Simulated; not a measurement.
Sr2SeS as one 4-atom ordering (P4/mmm) on the rocksalt lattice, relaxed with r2SCAN: 5 runs in a PAW code, each a calculation of independent-particle optics. The symmetry is P4/mmm (No. 123, tetragonal); a = 4.358 Å, c = 6.163 Å in the conventional setting, 29.26 Å³ an atom. Around S lie 6 Sr at 3.08 Å; around Sr lie 4 Se at 3.08 Å and 2 S at 3.08 Å; around Se lie 6 Sr at 3.08 Å; around Sr lie 4 S at 3.08 Å and 2 Se at 3.08 Å. Computed, not measured; no magnetism was allowed, and whether the structure is a known phase isn't checked.

```xyz
4
Lattice="4.3576 0.0000 0.0000 0.0000 4.3576 0.0000 0.0000 0.0000 6.1629" Properties=species:S:1:pos:R:3 pbc="T T T"
S     0.0000    0.0000    0.0000
Sr    0.0000    0.0000    3.0815
Se    2.1788    2.1788    3.0815
Sr    2.1788    2.1788    0.0000
```

On meshes this coarse, single peaks can be features of the mesh. No local fields, no excitons; the zone sum runs over the cells of the mesh, and ε∞ includes the bands left out of the spectrum. Up to four peaks are listed, those above 15 % of the tallest and inside the complete range; the four can differ from row to row. Rows marked drawn have settings drawn at random (some not listed).

| functional | k mesh | broadening (eV) | scissors (eV) | range (eV) | settings | direct gap on the mesh before scissors (eV) | ε∞ xx | ε∞ yy | ε∞ zz | complete up to (eV) | tallest peaks of mean ε₂ (eV) |
| --- | --- | --- | --- | --- | --- | --- | --- | --- | --- | --- | --- |
| r2SCAN | 4×4×4 | 0.1 | 0.00 | 0–15 | chosen | 2.78 | 4.72 | 4.72 | 4.71 | 15.0 | 4.80 6.45 7.20 7.90 |
| PBE | 4×4×4 | 0.1 | 0.90 (to HSE06) | 0–15 | chosen | 2.34 | 4.77 | 4.77 | 4.76 | 15.0 | 5.20 6.85 7.50 8.10 |
| PBE | 4×4×2 | 0.03 | 0.00 | 2–10 | drawn | 2.34 | 5.36 | 5.36 | 5.35 | 10.0 | 4.20 6.00 6.60 7.20 |
| PBEsol | 4×4×2 | 0.03 | 0.60 | 0–30 | drawn | 2.22 | 5.11 | 5.11 | 5.10 | 30.0 | 4.80 6.40 7.20 7.80 |

Problem. Estimate from these rows what the further settings give.

| functional | k mesh | broadening (eV) | scissors (eV) | range (eV) | settings |
| --- | --- | --- | --- | --- | --- |
| PBE | 4×4×4 | 0.1 | 0.00 | 0–15 | chosen |

Solution.
```json
{"functional": "PBE", "k mesh": "4×4×4", "broadening (eV)": "0.1", "scissors (eV)": "0.00", "range (eV)": "0–15", "settings": "chosen", "direct gap on the mesh before scissors (eV)": "2.34", "ε∞ xx": "5.35", "ε∞ yy": "5.35", "ε∞ zz": "5.34", "complete up to (eV)": "15.0", "tallest peaks of mean ε₂ (eV)": "4.30 5.95 6.60 7.20"}
```

Spin-orbit coupling is left out.

Run times: 5 timed runs behind this (inputs of 4 atoms) needed 8.9 to 21 s of wall time each (median 13 s), on 4 threads of Arm Neoverse V2. Launch command: `dft run input.yaml --threads 4 --pin off --max-ram 3686MiB --backend cpu --events-out ev --progress --plain --runs-dir out`. The hosts were shared with other jobs. The program was a development build.
